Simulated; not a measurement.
Given:

MoS2:
```
CELL_PARAMETERS angstrom
      0.00000     2.89838     2.89838
      2.89838     0.00000     2.89838
      2.89838     2.89838     0.00000
ATOMIC_POSITIONS crystal
  Mo 0.00000 0.00000 0.00000
  S  0.25000 0.25000 0.25000
  S  0.75000 0.75000 0.75000
```

This is the PBEsol-relaxed structure.

Problem. All from DFT-PBEsol with PAW potentials, unless another level is named. Estimate the electronic character.

Solution. metallic (no gap).

Problem. Give the density of states at the Fermi level.

Solution. 1.1 states/eV per atom (mean over ±0.08 eV).

Problem. And the gap with spin–orbit coupling?

Solution. none (metallic).

Space group Fm-3m (fluorite). The cell is a constructed one: a structure type filled with these elements; neither database checked (COD, Materials Project) lists it. It is not the phase usual at ambient conditions (space group No. 160, 194). Symmetry was held in the PBEsol relaxation; of distortions, only those at the zone centre were tested. The run is not spin-polarised. Spin–orbit coupling is left out wherever it is not named.

Potentials: the earlier of the program's two PAW sets. The files were generated under PBE; for other functionals the program regenerates the frozen cores, and for LDA and PBEsol the local potential too.
